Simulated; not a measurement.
## Two-dimensional InSb, first-principles data

InSb:
```xyz
2
Lattice="4.6772 0.0000 0.0000 -2.3386 4.0505 0.0000 0.0000 0.0000 28.0000" Properties=species:S:1:pos:R:3 pbc="T T F"
In     0.0000     2.7004    14.3795
Sb     2.3386     1.3502    13.6205
```
Free-standing layer in the xy plane with vacuum along z and no interaction between images.

Method: DFT-PBE with PAW potentials. Lattice and atoms are relaxed at this level; other levels are named.

**Structure**

| Item | Value |
|---|---|
| In-plane lattice | a = 4.677 Å |
| Distance between the outermost nuclei | 0.76 Å |

**Electronic structure**

| Item | Value |
|---|---|
| Band gap | 0.69 eV (direct) |
| Valence-band maximum | at Γ |
| Conduction-band minimum | at Γ |
| Ionisation potential (Kohn–Sham) | 4.48 eV on the side with the lower vacuum level, 5.17 eV on the side with the higher one |
| Electron affinity (Kohn–Sham) | 3.79 eV on the side with the lower vacuum level, 4.47 eV on the side with the higher one |
| Electron effective mass, in the valley at Γ | 0.050 mₑ |
| Hole effective mass, in the valley at Γ | band 1: 0.56 mₑ; band 2: 0.052 mₑ |
| Hole effective mass with spin–orbit coupling, in the valley at Γ | band 1: 0.067 mₑ; band 2: 0.063 mₑ |
| Step of the vacuum level across the layer | 0.68 eV |
| Gap with spin–orbit coupling | 0.47 eV |

Space group P3m1 (buckled honeycomb). The layer was typed in or built on a layer type; whether it exists free-standing was not checked. Symmetry was held in the PBE relaxation; its stability against distortions is not shown here. Scalar-relativistic: spin–orbit coupling is off unless named, which matters more the heavier the elements.

Potentials: the later of the program's two PAW sets.
